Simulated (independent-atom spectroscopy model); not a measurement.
Ion backscattering of W₃O₈

Material: W₃O₈, density 8.924 g/cm³ (from a cell in the Crystallography Open Database). Simulated ion backscattering from a thin film (Rutherford cross sections with L'Ecuyer screening, mean atomic weights, no energy loss or resonances); ideal resolution, and atoms about as light as the ion give no peak.

Conditions: 2.3 MeV ⁴He ions, scattering angle 120°.

```tsv
energy (keV)	assignment	relative intensity	kinematic factor	cross section (b/sr)
1066	O	2.9	0.4635	0.104
2155	W	100.0	0.9368	9.41
```

Question: How do the shares of the listed intensity compare with the atomic fractions?

Answer: W: 97.1 % of the intensity, 27.3 % of the atoms; O: 2.9 % of the intensity, 72.7 % of the atoms. The Rutherford cross section grows roughly as Z².
